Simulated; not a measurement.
Input and command of a calculation (plane waves; scalar-relativistic PAW potentials unless the input names others):

```yaml
crystal:
  lattice:
    - [0.0, 0.0, -4.3662271233]
    - [5.5210750359, 0.0027921411, 0.0]
    - [-2.762955583, -4.7855794489, 0.0]
  atoms:
    - { symbol: Os, position: [0.75, 0.829823471, 0.1649117355] }
    - { symbol: Re, position: [0.75, 0.336526934, 0.168263467] }
    - { symbol: Os, position: [0.75, 0.829823471, 0.6649117355] }
    - { symbol: Re, position: [0.75, 0.336526934, 0.668263467] }
    - { symbol: Os, position: [0.25, 0.165156272, 0.332578136] }
    - { symbol: Os, position: [0.25, 0.6684933229, 0.3342466614] }
    - { symbol: Os, position: [0.25, 0.165156272, 0.832578136] }
    - { symbol: Os, position: [0.25, 0.6684933229, 0.8342466614] }
basis:
  ecutwfc: 420
kpoints:
  mp_grid: { grid: [4, 3, 3] }
hamiltonian:
  xc: pbe
scf:
  occupations: { method: gaussian, width: 0.1 }
output:
  forces: true
  eigenvalues: true
  stress: true
```

```bash
dft run input.yaml --threads 1 --pin off --max-ram 2560MiB --backend cpu --events-out ev --progress --plain --runs-dir out
```

Abridged log:
```
Pseudopotentials: kind: paw
Pseudopotential: Os, paw, valence charge 16, recommended cutoff 420 eV (normal)
Pseudopotential: Re, paw, valence charge 15, recommended cutoff 420 eV (normal)
Functional definition: PBE
Crystal: 8 atoms, lattice volume = 115.329 Å³
Basis set: ecut = 420 eV, 2253 PW (Γ), exchange–correlation on 60×80×80 points (8 copies of the dense FFT grid, shifted against one another)
Bands: 76, of which v1, the nominal top of the filled ones, is band 63 counted from 1 (62 counted from 0)
Symmetry: 8 space group operations
Space group: Pmm2 (ITA 25), of the structure as read, at distance tolerance 4.9e-5 Å
k-points: 12 of 36 (time reversal used)
Initial density: superposition of atomic densities (neutral atoms: chi_scale 0, normalization atom), corrected by the library's trained network
Initial wavefunctions: pseudopotential atomic-orbital guess
Functional: x = pbe(κ = 0.804, μ = 0.21951497), c = pbe(β = 0.06672455)
SCF iter   1: F=—  HF=-90044.168143 eV  |F-HF|=—  |Δ(HF+E_count)|=         —  Δρ=9.82e-3  dr2=5.89e-2  ethr=1.77e-3  ⟨swp⟩=5.0  Hψ=2887  notcnv=0
SCF iter   2: F=—  HF=-90044.179817 eV  |F-HF|=—  |Δ(HF+E_count)|=   1.17e-2  Δρ=5.68e-3  dr2=2.03e-2  ethr=4.67e-5  ⟨swp⟩=1.9  Hψ=1104  notcnv=0  defer=2
SCF iter   3: F=—  HF=-90044.185307 eV  |F-HF|=—  |Δ(HF+E_count)|=   5.49e-3  Δρ=4.55e-4  dr2=2.23e-4  ethr=1.61e-5  ⟨swp⟩=2.0  Hψ=1175  notcnv=0  defer=2
SCF iter   4: F=—  HF=-90044.185300 eV  |F-HF|=—  |Δ(HF+E_count)|=   6.80e-6  Δρ=8.62e-5  dr2=1.75e-5  ethr=1.77e-7  ⟨swp⟩=2.0  Hψ=1210  notcnv=0  defer=2
SCF iter   5: F=—  HF=-90044.185300 eV  |F-HF|=—  |Δ(HF+E_count)|=   2.98e-8  Δρ=3.02e-5  dr2=1.76e-6  ethr=1.39e-8  ⟨swp⟩=2.2  Hψ=1186  notcnv=0  defer=2
SCF iter   6: F=-90044.185300 eV  HF=-90044.185300 eV  |F-HF|=1.89e-8  |Δ(HF+E_count)|=   2.78e-7  Δρ=5.16e-6  dr2=3.61e-8  ethr=7.94e-11  ⟨swp⟩=6.2  Hψ=3520  notcnv=0
SCF 1 converged in 6 iterations: F = -90044.185300 eV  dr2 = 3.61e-8
SCF converged after 6 iterations
Free energy (F): -90044.185300 eV
Harris-Foulkes:  -90044.185300 eV  (|F-HF|=1.89e-8)
Internal energy: -90044.177547 eV  (E = F + TS)
E sigma→0 (E₀):  -90044.181424 eV
Entropy (-TS):   -0.007752 eV (-0.969 meV/atom)
Fermi energy:    25.087017 eV
--- Forces (eV/Å), atoms counted from 1 ---
  atom   1  Os     0.11017588    -0.06361007     0.00000000
  atom   2  Re    -0.06045173     0.03490182     0.00000000
  atom   3  Os     0.11017588    -0.06361007     0.00000000
  atom   4  Re    -0.06045173     0.03490182     0.00000000
  atom   5  Os    -0.04735096     0.02733809     0.00000000
  atom   6  Os    -0.00237563     0.00137157     0.00000000
  atom   7  Os    -0.04735096     0.02733809     0.00000000
  atom   8  Os    -0.00237563     0.00137157     0.00000000
--- Stress (GPa, compression-positive) ---
       -0.280176      -0.685269       0.000000
       -0.685269      -1.071456       0.000000
        0.000000       0.000000      -0.255962
  P = ⅓ Tr σ = -0.5359 GPa (-5.359 kbar)
```

Apart from outputs, empty bands and the relaxation, which only the reference makes, the input differs from a reference run on usual settings in kpoints.mp_grid.grid: [8, 6, 6] → [4, 3, 3]. The reference, at the same geometry, ended its own course with pressure 0.00 GPa, largest force 0.001 eV/Å, no gap on the mesh. This run converged in 6 SCF iterations with an energy at zero smearing 25.05 meV/atom below the reference's, pressure -0.54 GPa, largest force 0.127 eV/Å, no gap on the mesh. Its k mesh is looser than usual, and the result moved.

It took 4.2 s on 1 thread of Intel(R) Xeon(R) 6975P-C (Granite Rapids) (shared host), peak memory 0.41 GiB.